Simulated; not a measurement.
B:
```
CELL_PARAMETERS angstrom
      1.60644     0.00000     0.00000
      0.00000     2.86239     0.00000
      0.00000     0.00000    28.00000
ATOMIC_POSITIONS crystal
  B  0.00000 0.00000 0.48382
  B  0.50000 0.50000 0.51618
```
The layer is periodic in x and y and isolated along z.

In-plane strain on the r²SCAN+D4-relaxed layer, atoms relaxed; r²SCAN+D4 in a plane-wave PAW code. Strained cells keep their symmetry and size, so the built-in buckling can grow under compression but ripples longer than the cell cannot form; words on stability below refer to the unstrained layer. The work functions do not vary smoothly with strain, so their small changes should not be read as a trend.

```csv
strain x / y (%),ΔE (meV/atom),tension xx (N/m),tension yy (N/m),thickness (Å),work function (eV)
-4 / -4,…,…,…,…,5.58
-2 / -2,15.8,-8.21,-3.26,0.94,5.64
-1 / 0,2.9,-4.08,0.03,0.92,5.50
0 / -1,1.1,0.07,-1.66,0.91,5.48
0 / 0,0.0,0.00,0.00,0.91,5.47
0 / 1,0.9,-0.09,1.36,0.90,5.46
1 / 0,2.7,3.83,-0.23,0.89,5.45
2 / 2,…,…,…,…,5.45
4 / 4,57.8,13.23,5.42,0.86,5.32
```

**Question.** Some entries are withheld; supply them.

**Answer.** 
- 2 / 2, ΔE (meV/atom): 15.0
- 2 / 2, tension xx (N/m): 7.45
- 2 / 2, tension yy (N/m): 2.91
- 2 / 2, thickness (Å): 0.89
- -4 / -4, ΔE (meV/atom): 67.1
- -4 / -4, tension xx (N/m): -18.93
- -4 / -4, tension yy (N/m): -6.86
- -4 / -4, thickness (Å): 0.96

Space group Pmmn (striped borophene-type). The layer was typed in or built on a layer type; whether it exists free-standing was not checked. The r²SCAN+D4 relaxation kept the symmetry of its start; its stability against distortions is not shown here.

Potentials: the later of the program's two PAW sets.
